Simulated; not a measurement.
Gd:
```
CELL_PARAMETERS angstrom
      0.00000     2.58558     2.58558
      2.58558     0.00000     2.58558
      2.58558     2.58558     0.00000
ATOMIC_POSITIONS crystal
  Gd 0.00000 0.00000 0.00000
```
Starting moments (μB, in the order of the atoms Gd): 8.0.

Relaxed with r²SCAN. Special points in fractions of this cell's reciprocal vectors: Γ (0.000, 0.000, 0.000); X (0.500, 0.000, 0.500); U (0.625, 0.250, 0.625); K (0.375, 0.375, 0.750); L (0.500, 0.500, 0.500); W (0.500, 0.250, 0.750).

Q: List the band energies nearest the Fermi level at these points for the unnamed program at the r²SCAN level (PAW).

A: In eV from the Fermi level; about four levels below and three above (degenerate sets whole), none deeper than 8.9 eV; … stands for higher levels left out; points with the same levels are listed once.

```csv
k,below,above
Γ ↑,-5.59 -5.59 -5.59 -5.55,1.15 1.15 1.15
X ↑,-5.61 -5.61 -2.16 -1.88,1.64 5.24 5.44 5.44
U ↑,-5.62 -5.60 -1.54 -1.14,0.40 3.44 4.69
L ↑,-5.60 -5.60 -5.58 -2.94,0.42 1.14 1.14
W ↑,-5.62 -1.03 -0.54 -0.54,2.36 5.45 …
Γ ↓,-3.83,1.37 1.47 1.47 1.47
X ↓,-1.57,0.37 1.52 1.52
U ↓,-0.74,0.84 1.44 1.51
L ↓,-0.77,1.08 1.50 1.50
W ↓,-0.51,1.35 1.36 1.36
```

Space group Fm-3m (fcc (Cu type)). A made-up cell: these elements were put on the sites of a structure type; the Crystallography Open Database copy checked does not list it. It is not the phase usual at ambient conditions (space group No. 194). Symmetry was held in the r²SCAN relaxation; its stability against distortions is not shown here. The final state is ferromagnetic, chosen from 3 collinear starts compared on coarse meshes (ties went to the first, and starts can fall back to one state), not a proven ground state. The 4f shell is in the valence, and the state reached may lie above the lowest one. Other orbital occupations within this spin state were not tried. No Hubbard U is applied. Scalar-relativistic: spin–orbit coupling is off unless named, which matters more the heavier the elements.

Potentials: the later of the program's two PAW sets.
